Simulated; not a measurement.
Data:

SiMo2N:
```cif
data_Mo4N2Si2
_chemical_formula_sum 'Si2 Mo4 N2'
_space_group_name_H-M_alt 'P 1'
_space_group_IT_number 1
_cell_length_a 2.95775
_cell_length_b 2.95775
_cell_length_c 12.87832
_cell_angle_alpha 90.000
_cell_angle_beta 90.000
_cell_angle_gamma 120.000
loop_
_space_group_symop_operation_xyz
  'x, y, z'
loop_
_atom_site_label
_atom_site_type_symbol
_atom_site_fract_x
_atom_site_fract_y
_atom_site_fract_z
_atom_site_occupancy
Si1 Si 0.33333 0.66667 0.75000 1
Si2 Si 0.66667 0.33333 0.25000 1
Mo1 Mo 0.33333 0.66667 0.09848 1
Mo2 Mo 0.66667 0.33333 0.59848 1
Mo3 Mo 0.66667 0.33333 0.90152 1
Mo4 Mo 0.33333 0.66667 0.40152 1
N1 N 0.00000 0.00000 0.00000 1
N2 N 0.00000 0.00000 0.50000 1
```

This is the PBEsol-relaxed structure.

All from DFT-PBEsol with PAW potentials, unless another level is named. Estimate the electronic character.

metallic (no gap).

Give the formation energy from the elements (no fitted shifts).

-0.26 eV/atom.

And the density of states at the Fermi level?

1.1 states/eV per atom (mean over ±0.08 eV).

Space group P6_3/mmc. The start of the workflow was typed in or built on a structure type; neither database checked (COD, Materials Project) lists it. Its standing as an ambient phase is unchecked. The cell was relaxed with PBEsol under the symmetry of its start. At this level the phase is mechanically unstable. The workflow began spin-polarised and lost its moments. The references are the lowest solids computed at this level, not always the standard phases (solids in place of the gases). Spin–orbit coupling is left out wherever it is not named.

Potentials: the later of the program's two PAW sets.
